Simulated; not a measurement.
**Is this In3P stable against decomposition?**

Theory: DFT PBE, scalar-relativistic, plane waves, PAW. All cells share a 420 eV cutoff and Γ-centred k meshes spaced at most about 0.3 Å⁻¹ (about 0.25 or finer for metals, 2π included). No spin polarisation.

Energies over the elements count from the elements' standard structures at the same level, with no fitted energy shifts. The references include black phosphorus.

Temperature and zero-point effects are left out. The reference form of P is held partly by dispersion forces, which this level lacks.

The competitors are the elements and 2 reference phases of this chemical system (from databases or known types: InP, InP3), relaxed at the same level; other known phases may be missing.

The candidate was reached from: ReW3 type (Cmmm).

```
In P
1.0
     2.50761   -2.52746    0.00000
     2.50761    2.52746    0.00000
     0.00000    0.00000    7.70740
In P
3 1
Direct
  0.50000 0.50000 0.79614
  0.00000 0.00000 0.50000
  0.50000 0.50000 0.20386
  0.00000 0.00000 0.00000
```

**Question.** Where does it stand against these competitors?

**Answer.** Not stable. Its formation energy is 0.102 eV/atom. The lowest competing mixture at this composition is this:

```tsv
phase	space group	source	share of atoms	ΔE_f (eV/atom)
In	-	element	0.5000	-0.0017
InP	F-43m (No. 216)	Materials Project	0.5000	-0.245
```

The lowest database cell of In (-0.0017) lies slightly below the reference, hence the non-zero entry.

The mixture lies at -0.123 eV/atom, and the candidate lies 0.22 eV/atom above it (0.23 eV/atom from unrounded values). The candidate matches no cell in the subsets of the Crystallography Open Database and the Materials Project at hand. The margin is far too high for a likely synthesis.
